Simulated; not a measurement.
Values for one crystal, relaxed and computed with PBEsol (plane waves, PAW); other levels are named.

* **Volume per atom**: 8.27 Å³
* **Band gap**: 4.55 eV (indirect)
* **Conduction-band minimum**: at X (3 equivalent valleys)
* **Static dielectric constant ε0 (ions relaxed, cell fixed)**: 18.4
* **Poisson's ratio**: 0.16
* **Zone-centre stability**: no imaginary mode at Γ
* **Elastic constants (relaxed ions, GPa)**: C11 = 453, C12 = 167, C44 = 312

Q: Which compound is it?
A) MnS, nearly rock salt
B) AlN, rock salt
C) ZnGeP2, chalcopyrite
D) MgTe, zinc blende

A: B, AlN, rock salt

Space group Fm-3m (rock salt). This is a known high-pressure phase of the composition, computed here at zero pressure and temperature. The PBEsol relaxation started from a less symmetric, orthorhombic cell, which turned into rock salt; the volume changed by -16 % on the way.

Potentials: the later of the program's two PAW sets.
